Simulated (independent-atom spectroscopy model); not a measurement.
**TbBi₂BrO₄: X-ray fluorescence**

Material: TbBi₂BrO₄, density 8.666 g/cm³ (from a cell in the Crystallography Open Database). Calculated with the Sherman equation for a thick sample under monochromatic light: primary fluorescence only, ideal detector. Only a fixed set of main lines is modelled (Kα, Kβ; from Sc Lℓ, Lη, Lα, Lβ1-4,6,15, Lγ1-3; from Gd Mα and Mβ, which are rough), and Siegbahn partners within 80 eV are merged at their weighted mean. Lines under 1 keV or 0.3 % are left out.

Conditions: 22.163 keV photons, incidence 30°, take-off 60° from the surface.

```tsv
energy (keV)	assignment	relative intensity	depth (μm)
2.422	Bi Mα1,2	2.6	0.73
2.525	Bi Mβ	1.6	0.80
6.269	Tb Lα1,2	4.4	2.4
6.940	Tb Lβ4	0.87	2.9
6.977	Tb Lβ1	3.4	3.0
7.097	Tb Lβ3	1.3	3.1
7.367	Tb Lβ2,15	1.0	3.3
8.105	Tb Lγ1	0.67	3.3
8.413	Tb Lγ2,3	0.57	3.3
9.419	Bi Lℓ	4.8	3.8
10.731	Bi Lα2	11.2	4.7
10.839	Bi Lα1	100.0	4.8
11.712	Bi Lη	2.0	5.3
11.908	Br Kα1,2	49.3	5.4
12.480	Bi Lβ6	1.8	5.8
12.691	Bi Lβ4	7.7	5.9
12.976	Bi Lβ2,15	27.3	6.0
13.024	Bi Lβ1	81.7	6.1
13.211	Bi Lβ3	8.7	6.2
13.290	Br Kβ1,3	8.6	6.2
13.469	Br Kβ2	0.49	4.7
15.248	Bi Lγ1	14.9	5.3
15.582	Bi Lγ2	1.9	5.5
15.709	Bi Lγ3	2.2	5.6
```

The depth is the 1/e sampling depth of each line in this geometry.

Problem. How do the shares of the listed intensity compare with the atomic fractions?

Solution. Bi: 79.2 % of the intensity, 25.0 % of the atoms; Br: 17.2 % of the intensity, 12.5 % of the atoms; Tb: 3.6 % of the intensity, 12.5 % of the atoms. Excitation, fluorescence yield and absorption in the matrix differ from line to line. No peak is listed for O (not excited, outside the range or under the cut).
